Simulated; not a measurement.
**fluorite-structured PaCl2**

Method: PBEsol, scalar-relativistic; collinear spin; PAW, 420 eV, 8×8×8 k-mesh, Gaussian smearing of 0.05 eV; PAW files: the program's generated set soft_2.

```xyz
3
Lattice="0.0000 3.3770 3.3770 3.3770 0.0000 3.3770 3.3770 3.3770 0.0000" Properties=species:S:1:pos:R:3 pbc="T T T"
Pa    0.0000    0.0000    0.0000
Cl    1.6885    1.6885    1.6885
Cl    5.0655    5.0655    5.0655
```

This is a trial structure made by placing the elements on a prototype's sites, so it needn't be the stable form.

Magnetic state: ferromagnetic, site spin moments Pa 1.87; Cl 0.07 μB.

At this volume the pressure is -4.3 GPa, so the search was stopped short, and this level's equilibrium lies at a smaller volume.

The cell has space group Fm-3m (read at 0.01 Å). In it the stress is -4.32, -4.32, -4.32, 0.00, 0.00, 0.00 GPa and the largest force component 0.000 eV/Å. Each change below starts from this cell, without further relaxation. Stress is in GPa, positive in compression, in the order xx, yy, zz, yz, xz, xy; energies are counted from the cell above and are free energies with the smearing's entropy, which match forces and stress in a metal.

Q: One atom was moved along a Cartesian axis, and these forces appeared. Which atom, and about how far?
| atom | Fx (eV/Å) | Fy | Fz |
| --- | --- | --- | --- |
| Pa1 | 0.000 | 0.000 | 0.041 |
| Cl2 | 0.000 | 0.000 | 0.030 |
| Cl3 | 0.000 | 0.000 | -0.071 |

A: Atom 3 (Cl) is moved by 0.02 Å along z; the energy changes by 0.7 meV per cell.

Q: A single strain component, atoms carried along, gave the stress -4.66, -4.78, -4.66, 0.00, 0.00, 0.00. Which component, and about how large?

A: An engineering strain of 1 % in yy; the energy changes by 21.9 meV per cell.

Without a U or exact exchange the f states pile up at the Fermi level, so the metal found here may be the functional's error. Scalar-relativistic only: spin–orbit splittings of the heavy atoms' levels are missing. The run wasn't fully tested for a lower electronic state. Site moments are of spin, integrated over atomic spheres. No antiparallel order was tried.

Cost: 3 timed runs behind this (inputs of 3 atoms) took 2.7 to 6.5 s of wall time each, on 4 threads (processor not recorded). The program was a development build.
